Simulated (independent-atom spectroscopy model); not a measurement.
Calculated for a thin film: kinematic factor at the mean atomic weight, Rutherford cross section in the laboratory frame with L'Ecuyer screening, area = atoms × cross section. Energy loss, isotope splitting and nuclear resonances are left out, resolution is ideal, and atoms about as light as the ion give no peak. Conditions: 2 MeV ⁴He ions, scattering angle 165°.

Problem. Which composition gives this spectrum?

| energy (keV) | relative intensity |
| --- | --- |
| 1138 | 4.7 |
| 1610 | 25.3 |
| 1716 | 100.0 |
| 1787 | 82.9 |

In this model the signal per atom, relative to the largest, is 0.0566 for the peak at 1138, 0.305 for the peak at 1610, 0.603 for the peak at 1716, 1.00 for the peak at 1787.

A. Ce₂Si₃GeRh₂
B. Ce₂Si₂GeRh₃
C. Ce₂SiGe₂Rh₂
D. CeSiGeRh₂

Solution. D. Assignments: 1138 Si, 1610 Ge, 1716 Rh, 1787 Ce. Intensity over signal per atom gives Si 4.7/0.0566 ≈ 83, Ge 25.3/0.305 ≈ 83, Rh 100.0/0.603 ≈ 170, Ce 82.9/1.00 ≈ 83, in the ratio 1 : 1 : 2 : 1.
